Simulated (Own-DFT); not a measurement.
# What random displacements cost in twinned zincblende GaAs, 48 atoms (As24Ga24)

Calculated results; nothing here was measured. The program, named Own-DFT, is a retired in-house plane-wave density functional code that no person has reviewed. Each row is one single-point run on a periodic cell that was not relaxed, without spin or spin-orbit coupling.

Settings of every run: PBE; PseudoDojo norm-conserving scalar-relativistic files; cutoff 42 hartree; 4 x 4 x 2 k mesh centred on Gamma; Fermi-Dirac smearing of 0.1 eV.

Known limits: forces on such cells moved up to 12 meV/angstrom on a denser k mesh; stress not checked against mesh or cutoff.

Cell vectors in Å: (5.653, -5.653, 0.000); (0.000, 5.653, -5.653); (11.307, 11.307, 11.307). In each run every atom was moved at random and independently from its ideal site; u is the rms move along one axis. E is the free energy for each atom above the fitted value at u = 0, and F the rms of the force components.

```
run   u (Å)  E (meV/atom)  F (eV/Å)  largest force (eV/Å)  P (GPa)
  1  0.0308          14.8     0.425                  1.54     3.60
  2  0.0312          14.9     0.422                  1.70     3.61
  3  0.0316          14.8     0.397                  1.37     3.57
  4  0.0534          53.5     0.797                  2.80     4.14
  5  0.0577          53.2     0.802                  3.11     4.09
  6  0.0637             ?         ?                     ?        ?
  7  0.0984         145.4     1.291                  5.78     5.14
  8  0.0994         160.0     1.386                  4.75     5.62
  9  0.1077         166.4     1.443                  6.41     5.48
```

## Worked fit

For small independent moves the energy grows as E = (3/2) K u², with K the mean stiffness felt by one atom. The runs with u up to 0.11 Å give K = 10.5 ± 0.5 eV/Å², with residuals divided by u² + 0.0006 Å², since the noise grows with the moves. The scatter is 3.8 meV/atom at u = 0.05 Å. The forces follow F = G u with G = 13.7 eV/Å²; no force at u = 0 is resolved. G exceeds K because the moves of its neighbours add to the force on an atom, and stiffness differs between atoms. The pressure follows P = 3.46 + 188 u² GPa: at fixed volume, shortened bonds push harder than stretched ones pull.

## Withheld run

Question: what energy and rms force should run 6 give?

The fit gives 64 ± 6 meV/atom and about 0.87 eV/Å. The calculation gave 62.5 meV/atom and 0.817 eV/Å.
